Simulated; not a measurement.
A plane-wave DFT run (scalar-relativistic PAW potentials unless the input names others): input and command.

```yaml
crystal:
  lattice:
    - [4.2992363158, -7.4464957328, 0.0]
    - [8.5984726317, 0.0, 0.0]
    - [4.2992363158, -2.4821652443, 7.0282620172]
  atoms:
    - { symbol: Sr, position: [0.240513501, 0.7656991224, 0.7532741106] }
    - { symbol: Sr, position: [0.7527435719, 0.7527435719, 0.7417695095] }
    - { symbol: Sr, position: [0.2405134738, 0.2405134738, 0.7532740224] }
    - { symbol: Sr, position: [0.7656991224, 0.240513501, 0.7532741106] }
    - { symbol: Sr, position: [0.759486499, 0.2343008776, 0.2467258894] }
    - { symbol: Sr, position: [0.2472564281, 0.2472564281, 0.2582304905] }
    - { symbol: Sr, position: [0.7594865262, 0.7594865262, 0.2467259776] }
    - { symbol: Sr, position: [0.2343008776, 0.759486499, 0.2467258894] }
    - { symbol: Se, position: [0.5, 0.0, 0.0] }
    - { symbol: Se, position: [0.0, 0.0, 0.0] }
    - { symbol: Se, position: [0.5, 0.5, 0.0] }
    - { symbol: Se, position: [0.0, 0.5, 0.0] }
    - { symbol: S, position: [0.0, 0.5, 0.5] }
    - { symbol: S, position: [0.0, 0.0, 0.5] }
    - { symbol: S, position: [0.5, 0.0, 0.5] }
total_charge: 2
basis:
  ecutwfc: 420
kpoints:
  mp_grid: { grid: [4, 4, 5] }
hamiltonian:
  xc: pbesol
scf:
  occupations: { method: gaussian, width: 0.05 }
  lower_state_search: "off"
output:
  forces: true
  eigenvalues: true
  stress: true
```

```bash
dft run input.yaml --threads 4 --pin off --max-ram 9216MiB --backend cpu --events-out ev --progress --plain --runs-dir out
```

Abridged log:
```
Warning: the atoms were moved onto the symmetric positions of the space group found under crystal.symmetry.tolerance 1.0e-5 (fractional; ...
Warning: crystal.symmetry: narrowed to the stabiliser of the k-point mesh — unitary ops 12 → 4; excluded 8 operations that carry a point of the 4×4×5 mesh (shift [0, 0, 0]) off the mesh (the run samples exactly the mesh kpoints.mp_grid names, as under crystal.symmetry.detect: false, and its converged state has the mesh's symmetry, not the crystal's; ε∞, the Born charges and the force constants of a linear response (`dielectric:` by the response, `phonons.method: dfpt`) are averaged over those of the crystal's operations that the state keeps within a tolerance, where `mesh_tensors`, `unaveraged ...
Basis set: ecut = 420 eV, 8801 PW (Γ), exchange–correlation on 120×120×120 points (8 copies of the dense FFT grid, shifted against one another)
Bands: 96, of which v1, the nominal top of the filled ones, is band 80 counted from 1 (79 counted from 0)
Symmetry: 4 space group operations
k-points: 27 of 80
SCF iter   1: F=—  HF=-52337.076237 eV  |F-HF|=—  |Δ(HF+E_count)|=         —  Δρ=2.26e-2  dr2=7.34e0  ethr=1.77e-3  ⟨swp⟩=13.7  Hψ=15205  notcnv=0  defer=25
SCF iter   2: F=—  HF=-52334.759625 eV  |F-HF|=—  |Δ(HF+E_count)|=    2.32e0  Δρ=1.11e-2  dr2=1.68e0  ethr=1.77e-3  ⟨swp⟩=4.2  Hψ=5419  notcnv=0  defer=297
SCF iter   3: F=—  HF=-52334.105552 eV  |F-HF|=—  |Δ(HF+E_count)|=   6.54e-1  Δρ=4.01e-3  dr2=2.11e-1  ethr=1.05e-3  ⟨swp⟩=4.0  Hψ=4205  notcnv=0  defer=295
SCF iter   4: F=—  HF=-52334.062907 eV  |F-HF|=—  |Δ(HF+E_count)|=   4.26e-2  Δρ=1.53e-3  dr2=2.83e-2  ethr=1.32e-4  ⟨swp⟩=3.3  Hψ=4936  notcnv=0  defer=289
SCF iter   5: F=—  HF=-52334.068662 eV  |F-HF|=—  |Δ(HF+E_count)|=   5.75e-3  Δρ=6.30e-4  dr2=3.11e-3  ethr=1.77e-5  ⟨swp⟩=2.9  Hψ=4699  notcnv=0  defer=208
automatic band count: iteration 5 solves 93 bands in place of 96: the levels show a gap, and the empty bands left out lie too high to hold charge; the band table lists the bands solved (type scf.n_extra_bands for more)
SCF iter   6: F=—  HF=-52334.072762 eV  |F-HF|=—  |Δ(HF+E_count)|=   4.10e-3  Δρ=1.97e-4  dr2=2.83e-4  ethr=1.94e-6  ⟨swp⟩=3.0  Hψ=3898  notcnv=0  defer=208
SCF iter   7: F=—  HF=-52334.073006 eV  |F-HF|=—  |Δ(HF+E_count)|=   2.45e-4  Δρ=4.71e-5  dr2=1.73e-5  ethr=1.77e-7  ⟨swp⟩=2.0  Hψ=3771  notcnv=0  defer=208
SCF iter   8: F=—  HF=-52334.073543 eV  |F-HF|=—  |Δ(HF+E_count)|=   5.36e-4  Δρ=1.36e-5  dr2=1.64e-6  ethr=1.08e-8  ⟨swp⟩=2.9  Hψ=4686  notcnv=0  defer=208
SCF iter   9: F=—  HF=-52334.073549 eV  |F-HF|=—  |Δ(HF+E_count)|=   6.21e-6  Δρ=6.27e-6  dr2=3.02e-7  ethr=1.02e-9  ⟨swp⟩=3.0  Hψ=4564  notcnv=0  defer=208
SCF iter  10: F=-52334.073550 eV  HF=-52334.073550 eV  |F-HF|=9.62e-8  |Δ(HF+E_count)|=   4.86e-7  Δρ=1.77e-6  dr2=1.82e-8  ethr=6.25e-11  ⟨swp⟩=16.6  Hψ=14808  notcnv=0
SCF 1 converged in 10 iterations: F = -52334.073550 eV  dr2 = 1.82e-8
SCF converged after 10 iterations
Free energy (F): -52334.073550 eV
Harris-Foulkes:  -52334.073550 eV  (|F-HF|=9.62e-8)
Internal energy: -52334.073550 eV  (E = F + TS)
E sigma→0 (E₀):  -52334.073550 eV
Fermi energy:    6.799121 eV
--- Forces (eV/Å), atoms counted from 1 ---
  atom   1  Sr     0.00164623     0.00094988     0.00193674
  atom   2  Sr     0.00000069    -0.00000040     0.00906452
  atom   3  Sr    -0.00164608     0.00095036     0.00193675
  atom   4  Sr     0.00000050    -0.00190061     0.00193674
  atom   5  Sr    -0.00164623    -0.00094988    -0.00193674
  atom   6  Sr    -0.00000069     0.00000040    -0.00906452
  atom   7  Sr     0.00164608    -0.00095036    -0.00193675
  atom   8  Sr    -0.00000050     0.00190061    -0.00193674
  atom   9  Se     0.00000000     0.00000000     0.00000000
  atom  10  Se     0.00000000     0.00000000     0.00000000
  atom  11  Se     0.00000000     0.00000000     0.00000000
  atom  12  Se     0.00000000     0.00000000     0.00000000
  atom  13  S      0.00000000     0.00000000     0.00000000
  atom  14  S      0.00000000     0.00000000     0.00000000
  atom  15  S      0.00000000     0.00000000     0.00000000
--- Stress (GPa, compression-positive) ---
        3.667911       0.000001       0.000005
        0.000001       3.667912      -0.000003
        0.000005      -0.000003       3.280275
  P = ⅓ Tr σ = 3.5387 GPa (35.387 kbar)
```

Apart from outputs, empty bands and the relaxation, which only the reference makes, the input differs from a reference run on usual settings in kpoints.mp_grid.grid: [3, 3, 4] → [4, 4, 5]; scf.lower_state_search: not typed → "off". The reference, at the same geometry, ended its own course with pressure 3.54 GPa (with the neutralising background of the charged cell), largest force 0.010 eV/Å, gap on the mesh 1.03 eV. This run converged in 10 SCF iterations with an energy at zero smearing 0.14 meV/atom below the reference's, pressure 3.54 GPa (with the neutralising background of the charged cell), largest force 0.009 eV/Å, gap on the mesh 1.03 eV.

It took 21 s on 4 threads of Arm Neoverse V2, with other jobs on the host, peak memory 1.7 GiB.